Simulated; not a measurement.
## Data sheet: In₃Ru (DFT)

In₃Ru:
```
In3Ru
1.0
    6.98272     0.00000     0.00000
    0.00000     6.98272     0.00000
    0.00000     0.00000     7.23551
In Ru
12 4
Direct
  0.15627   0.15627   0.26265
  0.84373   0.84373   0.73735
  0.34373   0.65627   0.76265
  0.65627   0.34373   0.23735
  0.84373   0.84373   0.26265
  0.15627   0.15627   0.73735
  0.65627   0.34373   0.76265
  0.34373   0.65627   0.23735
  0.50000   0.00000   0.00000
  0.50000   0.00000   0.50000
  0.00000   0.50000   0.50000
  0.00000   0.50000   0.00000
  0.65391   0.65391   0.00000
  0.34609   0.34609   0.00000
  0.84609   0.15391   0.50000
  0.15391   0.84609   0.50000
```

Space group P4_2/mnm (No. 136); conventional cell a = 6.983 Å, b = 6.983 Å, c = 7.236 Å, α = 90.00°, β = 90.00°, γ = 90.00°.

Method: DFT-PBEsol with PAW potentials. Structure relaxed to zero pressure with the same functional. Other levels are named where they apply.

Cell and energy:

* **Volume per atom**: 22.05 Å³
* **Density**: 8.39 g/cm³
* **Formation energy from the elements (no fitted shifts)**: -0.15 eV/atom

Electronic structure:

- Band gap: 0.18 eV (indirect)
- Valence-band maximum: on the A–Z line, 11 % of the way from A
- Conduction-band minimum: on the Γ–Z line, 78 % of the way from Γ (2 equivalent valleys)
- Smallest direct gap on the standard path: 0.59 eV
- Electron effective mass: 0.50, 0.75, 0.75 mₑ (principal values)
- Hole effective mass: 0.20, 0.23, 1.1 mₑ (principal values)

Mechanics:

Bulk modulus (Birch–Murnaghan fit): 95.4 GPa
Pressure derivative B′: 4.8
Elastic constants (relaxed ions, GPa): C11 = 168, C12 = 64.4, C13 = 72.1, C33 = 123, C44 = 67.5, C66 = 62.8
Mechanical stability: stable (all eigenvalues of C positive)
Hill bulk and shear moduli: 96.5 and 53.9 GPa
Young's modulus: 136 GPa
Poisson's ratio: 0.26
Debye temperature from the elastic constants: 299 K

The workflow started from a Materials Project entry (that database holds measured and hypothetical structures alike); the Crystallography Open Database copy checked does not list it. Its standing as an ambient phase is unchecked. The PBEsol relaxation kept the symmetry of its start; its stability against distortions is not shown here. The run is not spin-polarised. The references are the lowest solids computed at this level, not always the standard phases. Scalar-relativistic: spin–orbit coupling is off unless named, which matters more the heavier the elements.

Potentials: the later of the program's two PAW sets.
